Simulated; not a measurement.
CsCl-type PaSb

Computed with an electronic-structure code (plane waves, PAW, 420 eV cutoff): PBE, scalar-relativistic, collinear spin, 10×10×10 k-mesh, Gaussian smearing of 0.05 eV. The datasets are the program's generated set soft_2.

```
Pa Sb
1.0
     3.71721    0.00000    0.00000
     0.00000    3.71721    0.00000
     0.00000    0.00000    3.71721
Pa Sb
1 1
Direct
  0.00000 0.00000 0.00000
  0.50000 0.50000 0.50000
```

This is a trial structure: such lanthanide and actinide compounds mostly take the rock-salt structure.

Magnetic state: non-magnetic, site spin moments none.

The cell above was scaled in volume, its shape and atoms being fixed by the lattice's symmetry. Energies are counted from the cell above.

The cell is relaxed to zero pressure at this level.

```tsv
V (Å³/atom)	ΔE (meV/atom)	P (GPa)	largest moment (μB)
24.27	27.1	6.5	0.00
24.65	14.0	4.5	0.00
25.17	3.4	2.2	0.00
25.68	0.0	0.0	0.00
26.20	3.1	-1.9	0.00
26.71	11.9	-3.5	0.00
27.48	34.5	-5.7	0.00
28.25	56.0	-5.7	1.06
```

**Question.** Can a bulk modulus be trusted from these points?

**Answer.** No. The site moments jump between neighbouring points, so the points belong to different magnetic states and not to one curve.

The magnetic state changes along the curve.

These numbers lack spin–orbit coupling. The run is a metal.

Timing: 8 of the runs behind this (inputs of 2 atoms) needed 25 s to 2.4 min of wall time each (median 30 s), on 2 threads (processor not recorded). The program was a development build.
